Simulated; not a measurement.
Fe$_{13}$Ge$_{3}$:
```cif
data_Fe13Ge3
_chemical_formula_sum 'Fe13 Ge3'
_space_group_name_H-M_alt 'P 1'
_space_group_IT_number 1
_cell_length_a 5.76099
_cell_length_b 5.76099
_cell_length_c 5.76099
_cell_angle_alpha 90.000
_cell_angle_beta 90.000
_cell_angle_gamma 90.000
loop_
_space_group_symop_operation_xyz
  'x, y, z'
loop_
_atom_site_label
_atom_site_type_symbol
_atom_site_fract_x
_atom_site_fract_y
_atom_site_fract_z
_atom_site_occupancy
Fe1 Fe 0.25423 0.25423 0.74577 1
Fe2 Fe 0.74577 0.74577 0.25423 1
Fe3 Fe 0.74577 0.25423 0.74577 1
Fe4 Fe 0.25423 0.74577 0.25423 1
Fe5 Fe 0.74577 0.74577 0.74577 1
Fe6 Fe 0.25423 0.25423 0.25423 1
Fe7 Fe 0.25423 0.74577 0.74577 1
Fe8 Fe 0.74577 0.25423 0.25423 1
Fe9 Fe 0.50000 0.00000 0.50000 1
Fe10 Fe 0.00000 0.50000 0.50000 1
Fe11 Fe 0.50000 0.50000 0.00000 1
Fe12 Fe 0.50000 0.50000 0.50000 1
Fe13 Fe 0.00000 0.00000 0.00000 1
Ge1 Ge 0.50000 0.00000 0.00000 1
Ge2 Ge 0.00000 0.50000 0.00000 1
Ge3 Ge 0.00000 0.00000 0.50000 1
```
The run started spin-polarised and ended ferromagnetic.

Relaxed with r²SCAN.

Problem. Which orbitals make up the states near the Fermi level at the r²SCAN level (PAW)?

Solution. Within 0.5 eV of the Fermi level: Fe 3d 81 %, Ge 4p 7 %, Fe 4s 5 %. Projections are on Löwdin-orthogonalised atomic valence shells; empty p or d shells of many metals are not among them.

Problem. Tabulate the density of states.

Solution. States/eV per cell of 16 atoms, in 0.25 eV bins, energy from the Fermi level.

```
E (eV)  total  Fe 3d  Ge 4p  Fe 4s
------  -----  -----  -----  -----
-7.85    0.05   0.00   0.02   0.03
-7.60    0.82   0.04   0.26   0.46
-7.35    4.06   0.44   1.31   2.00
-7.10    3.74   0.66   1.18   1.55
-6.85    2.31   0.37   0.95   0.86
-6.60    5.61   1.47   2.18   1.69
-6.35    6.42   1.63   2.54   1.89
-6.10    5.56   1.97   1.82   1.38
-5.85    3.56   1.31   1.24   0.80
-5.60    6.75   3.52   1.80   1.22
-5.35   12.85   8.67   2.27   1.61
-5.10    9.67   6.42   1.88   1.17
-4.85    9.50   6.33   1.83   1.13
-4.60   12.40   9.58   1.12   1.49
-4.35   17.04  13.27   1.79   1.67
-4.10   20.42  17.60   1.64   0.87
-3.85   23.62  19.48   2.90   0.78
-3.60   19.89  16.42   2.49   0.51
-3.35   17.24  14.88   0.73   1.04
-3.10   18.84  16.01   0.70   1.49
-2.85   17.71  15.28   0.73   1.09
-2.60   22.35  20.52   0.61   0.70
-2.35   27.55  25.01   0.92   0.87
-2.10   29.81  28.12   0.34   0.64
-1.85   27.29  25.06   0.76   0.61
-1.60   28.86  26.11   0.79   0.54
-1.35   27.12  24.47   0.73   0.54
-1.10   17.72  15.74   0.58   0.45
-0.85   14.45  12.46   0.64   0.49
-0.60    9.54   7.82   0.66   0.45
-0.35    8.04   6.27   0.72   0.48
-0.10   10.33   8.37   0.72   0.61
0.15    10.79   8.79   0.80   0.61
0.40    12.44  10.33   0.82   0.56
0.65     7.58   5.82   0.77   0.47
0.90     4.82   3.38   0.69   0.38
1.15     5.75   4.18   0.77   0.38
1.40    12.51  10.59   0.80   0.52
1.65    13.46  11.90   0.62   0.42
1.90    22.16  20.19   0.70   0.55
2.15    27.15  25.21   0.57   0.53
2.40    20.12  17.86   0.79   0.67
2.65    12.02   9.59   0.83   0.77
2.90     8.12   5.36   0.87   0.89
3.15     7.00   3.79   0.95   1.11
3.40     5.09   2.51   0.75   0.91
3.65     6.29   2.54   0.96   1.45
3.90     5.41   1.59   0.85   1.59
4.15     4.70   1.28   0.71   1.32
4.40     4.41   1.05   0.74   1.19
4.65     3.56   0.78   0.42   1.09
```

Space group Pm-3m. The workflow started from a Materials Project entry (that database holds measured and hypothetical structures alike); the Crystallography Open Database copy checked does not list it. Its standing as an ambient phase is unchecked. Symmetry was held in the r²SCAN relaxation; its stability against distortions is not shown here. The final state is ferromagnetic, the only order run, not a proven ground state. Other orbital occupations within this spin state were not tried. For itinerant 3d metals, meta-GGAs of the SCAN family and hybrids are commonly reported to give too large moments. Scalar-relativistic: spin–orbit coupling is off unless named, which matters more the heavier the elements.

Potentials: the later of the program's two PAW sets.
